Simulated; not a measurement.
Input file for the program:

Input:
```yaml
crystal:
  lattice:
    - [2.6335222724, 0.0, 0.0]
    - [0.0, 2.6335222724, 0.0]
    - [0.0, 0.0, 2.6335222724]
  atoms:
    - { symbol: Mg, position: [0.0, 0.0, 0.0] }
    - { symbol: O, position: [0.5, 0.5, 0.5] }
kpoints:
  mp_grid: { grid: [10, 10, 10] }
hamiltonian:
  xc: pbesol
  pseudopotentials: { paw: { folder: ./paw }, kind: paw }
scf:
  occupations: { method: fixed }
phonons:
  method: dfpt
  response_accuracy: low
  eigenvectors: true
  rigid_motions: translations
  dielectric: true
```

Output (shortened):

```
Pseudopotential: Mg, paw, valence charge 10
Pseudopotential: O, paw, valence charge 6
Functional definition: PBEsol
Crystal: 2 atoms, lattice volume = 18.265 Å³
Basis set: ecut = 420 eV, 365 PW (Γ), exchange–correlation on 36×36×36 points (8 copies of the dense FFT grid, shifted against one another)
Bands: 12, of which v1, the nominal top of the filled ones, is band 8 counted from 1 (7 counted from 0)
Symmetry: 48 space group operations
k-points: 126 of 1000 (irreducible under 8 space group operations, time reversal used)
SCF iter   1: F=—  HF=-2474.393558 eV  |F-HF|=—  |Δ(HF+E_count)|=         —  Δρ=7.40e-2  dr2=4.51e-1  ethr=3.10e-3  ⟨swp⟩=4.4  Hψ=8099  notcnv=0  defer=172
preconditioner: auto → none
SCF iter   2: F=—  HF=-2474.369068 eV  |F-HF|=—  |Δ(HF+E_count)|=   2.45e-2  Δρ=2.88e-2  dr2=1.02e-1  ethr=2.82e-3  ⟨swp⟩=3.0  Hψ=3634  notcnv=0  defer=180
SCF iter   3: F=—  HF=-2474.394164 eV  |F-HF|=—  |Δ(HF+E_count)|=   2.51e-2  Δρ=1.59e-2  dr2=2.09e-2  ethr=6.39e-4  ⟨swp⟩=2.2  Hψ=2201  notcnv=0  defer=218
SCF iter   4: F=—  HF=-2474.399597 eV  |F-HF|=—  |Δ(HF+E_count)|=   5.43e-3  Δρ=2.49e-3  dr2=8.67e-4  ethr=1.30e-4  ⟨swp⟩=2.2  Hψ=2152  notcnv=0  defer=226
SCF iter   5: F=—  HF=-2474.400148 eV  |F-HF|=—  |Δ(HF+E_count)|=   5.51e-4  Δρ=2.28e-4  dr2=4.19e-6  ethr=5.42e-6  ⟨swp⟩=2.0  Hψ=2940  notcnv=0  defer=236
SCF iter   6: F=—  HF=-2474.400154 eV  |F-HF|=—  |Δ(HF+E_count)|=   5.78e-6  Δρ=1.22e-5  dr2=7.75e-9  ethr=2.62e-8  ⟨swp⟩=2.3  Hψ=2492  notcnv=0
SCF iter   7: F=—  HF=-2474.400154 eV  |F-HF|=—  |Δ(HF+E_count)|=   4.09e-7  Δρ=1.33e-6  dr2=2.44e-10  ethr=4.85e-11  ⟨swp⟩=2.0  Hψ=2520  notcnv=0
SCF iter   8: F=-2474.400154 eV  HF=-2474.400154 eV  |F-HF|=4.55e-13  |Δ(HF+E_count)|=  5.46e-12  Δρ=5.10e-8  dr2=2.07e-13  ethr=1.00e-12  ⟨swp⟩=6.9  Hψ=7480  notcnv=0
SCF 1 converged in 8 iterations: F = -2474.400154 eV  dr2 = 2.07e-13
DFPT response loops at Γ: preconditioner auto → none (the input reference at scf.mixing.eps_inf says where Resta's filter doesn't serve); β = 0.50 …
── the response to a field inside a basis, on 10×10×10 k-points: an SCF that follows is theirs, and a resumed run solves both again ──
Crystal: 2 atoms, lattice volume = 18.265 Å³
Bands: 9, of which v1, the nominal top of the filled ones, is band 8 counted from 1 (7 counted from 0)
k-points: 35 of 1000
SCF iter   1: F=—  HF=-2474.402238 eV  |F-HF|=—  |Δ(HF+E_count)|=         —  Δρ=6.48e-4  dr2=1.01e-5  ethr=1.00e-1
preconditioner: auto → none
SCF iter   2: F=—  HF=-2474.402246 eV  |F-HF|=—  |Δ(HF+E_count)|=   7.79e-6  Δρ=2.96e-4  dr2=2.98e-6  ethr=6.31e-8
SCF iter   3: F=—  HF=-2474.402250 eV  |F-HF|=—  |Δ(HF+E_count)|=   3.43e-6  Δρ=1.42e-4  dr2=1.88e-6  ethr=1.86e-8
SCF iter   4: F=-2474.402249 eV  HF=-2474.402249 eV  |F-HF|=8.03e-9  |Δ(HF+E_count)|=   3.00e-7  Δρ=1.28e-5  dr2=7.95e-9  ethr=1.18e-8
SCF 1 converged in 4 iterations: F = -2474.402249 eV  dr2 = 7.95e-9
DFPT response loops at Γ: mixed as the last ones told, above
SCF converged after 8 iterations
Free energy (F): -2474.400154 eV
Harris-Foulkes:  -2474.400154 eV  (|F-HF|=4.55e-13)
Internal energy: -2474.400154 eV  (E = F + TS)
E sigma→0 (E₀):  -2474.400154 eV
Fermi energy:    9.879329 eV
--- Per-component energies (eV) ---
  E_band       = -289.134076
  E_kinetic    = 241.996314
  E_local      = -1635.049276  (includes V_loc(G=0)·N_el)
  E_nonlocal   = 247.653372
  E_hartree    = 534.569616
  E_xc         = -99.215797
  E_vxc        = -127.795617  (∫ρ·V_xc dr)
  E_paw        = -446.416371  (= ΣΔE_a)
  E_vpaw       = -85.078800  (= ΣTr[D̂ρ^β])
  E_aug_tail   = 0.000704  (compensation charges beyond the density's cutoff)
  E_ewald      = -1318.032867
  E_core_change = 0.094150  (= ΣΔE_core)
  E_smearing   =  0.000000  (= −TS)
  E_closure    =  0.000000  (closes the sum)
  Σ components = -2474.400154   (vs F -2474.400154, Δ=0.00e0)
  [band-id]    e_kinetic+e_local+e_nonlocal+2·e_hartree+e_vxc+e_vpaw+e_augmentation_tail = -289.134070   (vs E_band -289.134076, Δ=5.49e-6)
--- Band table (eV; the first three rows and the last of 126) ---
  k-point 0: bands = ["-64.4167", "-31.2974", "-31.2974", "-31.2974", "-8.5700", "8.8658", "8.8658", "8.8658", "12.3516", "20.1804", "20.1804", "30.1048"]
  k-point 1: bands = ["-64.4154", "-31.3105", "-31.2962", "-31.2962", "-8.4674", "8.0068", "8.9069", "8.9069", "12.9742", "20.3868", "20.3986", "29.9341"]
  k-point 2: bands = ["-64.4120", "-31.3449", "-31.2931", "-31.2931", "-8.1835", "6.3912", "9.0166", "9.0166", "14.0650", "20.6751", "21.0016", "29.4274"]
  k-point 125: bands = ["-64.3771", "-31.3939", "-31.3939", "-31.3939", "-5.5923", "6.2264", "6.2264", "6.2264", "17.2503", "17.2503", "17.2503", "26.0876"]
--- Phonons (Γ-DFPT): 2 representative perturbations + reference, on 126 of 1000 k-points (Σ response iterations 6) ---
  ASR residual: 7.704e-5 → 0.000e0 eV/Å²; symmetrization residual: 3.415e-6 eV/Å²
  ASR residual per site (eV/Å²): 7.70e-5 1.59e-5
  Γ frequencies (cm⁻¹): 0.00 0.00 0.00 127.85 127.85 127.85
  ε∞ (high-frequency dielectric tensor):
        3.779529     0.000000     0.000000
        0.000000     3.779529     0.000000
        0.000000     0.000000     3.779529
  ε⁰ (static dielectric tensor: ions relaxed, cell fixed):
       82.002995     0.000000     0.000000
        0.000000    82.002995     0.000000
        0.000000     0.000000    82.002995
  ε⁰ − ε∞ (ionic part):
       78.223466     0.000000     0.000000
        0.000000    78.223466     0.000000
        0.000000     0.000000    78.223466
  softest optical mode at Γ: 127.85 cm⁻¹; the repairs (sum rule, projections) moved no ω² at Γ by more than (1.10 cm⁻¹)²
  Born effective charges Z* (e; rows j = field, columns β = displacement):
    site 0:
         2.13984    0.00000    0.00000
         0.00000    2.13984    0.00000
         0.00000    0.00000    2.13984
    site 1:
        -2.13984    0.00000    0.00000
         0.00000   -2.13984    0.00000
         0.00000    0.00000   -2.13984
  Z* charge neutrality: 2.290e-3 e pre-enforcement
  solved inside a basis spanned on kpoints, on 10×10×10 k-points, its susceptibility summed on 14×14×14 …
  optical modes at Γ without the LO–TO term, one row a degenerate level:
      ω (cm⁻¹)  modes    IR ((D/Å)²/amu)
        127.85      3            32.8478
  optical modes at Γ + LO–TO along q̂ = [1.0000, 0.0000, 0.0000]:
      ω (cm⁻¹)  modes    IR ((D/Å)²/amu)
        127.85      2            21.8985
        595.52      1            10.9493
  optical modes at Γ + LO–TO along q̂ = [0.0000, 1.0000, 0.0000]:
      ω (cm⁻¹)  modes    IR ((D/Å)²/amu)
        127.85      2            21.8985
        595.52      1            10.9493
  optical modes at Γ + LO–TO along q̂ = [0.0000, 0.0000, 1.0000]:
      ω (cm⁻¹)  modes    IR ((D/Å)²/amu)
        127.85      2            21.8985
        595.52      1            10.9493
```

Cost: very roughly 17 core-seconds on shared cores.

Space group Pm-3m (CsCl type). This is a known high-pressure phase of the composition, computed here at zero pressure and temperature. The PBEsol relaxation kept the symmetry of its start. At this level the phase is dynamically unstable (imaginary phonons).

Potentials: the earlier of the program's two PAW sets. The files were generated under PBE; for other functionals the program regenerates the frozen cores, and for LDA and PBEsol the local potential too.

The program is a plane-wave DFT code.
